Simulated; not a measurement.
CdTe:
```yaml
crystal:
  lattice:
    - [4.52331, 0.00000, 0.00000]
    - [-2.26166, 3.91730, 0.00000]
    - [0.00000, 0.00000, 10.26369]
  atoms:
    - { symbol: Cd, position: [0.50040, 0.00000, 0.66667] }
    - { symbol: Cd, position: [0.00000, 0.50040, 0.33333] }
    - { symbol: Cd, position: [0.49960, 0.49960, 0.00000] }
    - { symbol: Te, position: [0.50026, 0.00000, 0.16667] }
    - { symbol: Te, position: [0.00000, 0.50026, 0.83333] }
    - { symbol: Te, position: [0.49974, 0.49974, 0.50000] }
```

Relaxed with PBEsol.

Q: Which orbitals make up the states near the band edges in DFT-PBEsol with PAW potentials?

A: Top 1 eV of the valence band: Te 5p 90 %, outside the projected shells 5 %. Bottom 1 eV of the conduction band: Cd 5s 51 %, Te 5p 27 %, Te 5s 19 %. Projections are on Löwdin-orthogonalised atomic valence shells; empty p or d shells of many metals are not among them.

Q: Tabulate the density of states.

A: States/eV per cell of 6 atoms, in 0.25 eV bins, energy from the valence-band maximum.

```tsv
E (eV)	total	Te 5p	Cd 5s	Cd 4d
-7.85	10.63	0.13	0.12	8.87
-7.60	0.10	0.00	0.00	0.08
-7.35	0.00	0.00	0.00	0.00
-7.10	0.00	0.00	0.00	0.00
-6.85	0.00	0.00	0.00	0.00
-6.60	0.00	0.00	0.00	0.00
-6.35	0.00	0.00	0.00	0.00
-6.10	0.00	0.00	0.00	0.00
-5.85	0.00	0.00	0.00	0.00
-5.60	0.00	0.00	0.00	0.00
-5.35	0.00	0.00	0.00	0.00
-5.10	0.36	0.22	0.12	0.01
-4.85	4.56	2.60	1.69	0.15
-4.60	4.83	2.75	1.72	0.15
-4.35	2.46	1.46	0.76	0.08
-4.10	1.18	0.74	0.29	0.04
-3.85	3.20	2.02	0.83	0.10
-3.60	4.73	3.23	1.09	0.10
-3.35	1.56	1.08	0.31	0.04
-3.10	2.10	1.56	0.34	0.05
-2.85	2.71	2.18	0.27	0.07
-2.60	3.21	2.73	0.18	0.08
-2.35	4.41	3.80	0.21	0.11
-2.10	4.03	3.45	0.24	0.10
-1.85	4.83	4.19	0.22	0.12
-1.60	6.07	5.39	0.18	0.17
-1.35	5.53	5.00	0.10	0.15
-1.10	6.00	5.43	0.10	0.16
-0.85	6.35	5.71	0.11	0.17
-0.60	2.70	2.42	0.04	0.08
-0.35	0.96	0.86	0.01	0.03
-0.10	0.23	0.21	0.00	0.01
0.15	0.00	0.00	0.00	0.00
0.40	0.01	0.00	0.00	0.00
0.65	0.02	0.00	0.01	0.00
0.90	0.05	0.02	0.03	0.00
1.15	0.21	0.06	0.10	0.00
1.40	1.51	0.46	0.72	0.00
1.65	3.87	1.21	1.79	0.01
1.90	2.34	0.73	1.07	0.01
2.15	1.83	0.56	0.67	0.01
2.40	5.58	1.80	2.09	0.02
2.65	3.25	1.04	1.13	0.01
2.90	4.07	1.12	1.13	0.02
3.15	3.76	0.68	0.67	0.01
3.40	3.58	0.51	0.44	0.01
3.65	3.10	0.37	0.33	0.01
3.90	5.06	0.39	0.28	0.01
4.15	1.44	0.11	0.09	0.00
4.40	2.97	0.17	0.14	0.00
4.65	6.19	0.30	0.21	0.01
4.90	3.05	0.16	0.12	0.00
```

Space group P6_222. The start of the workflow was typed in or built on a structure type; neither database checked (COD, Materials Project) lists it. It is not the phase usual at ambient conditions (space group No. 216). The PBEsol relaxation kept the symmetry of its start; of distortions, only those at the zone centre were tested. Spin–orbit coupling is left out wherever it is not named.

Potentials: the earlier of the program's two PAW sets. The files were generated under PBE; for other functionals the program regenerates the frozen cores, and for LDA and PBEsol the local potential too.
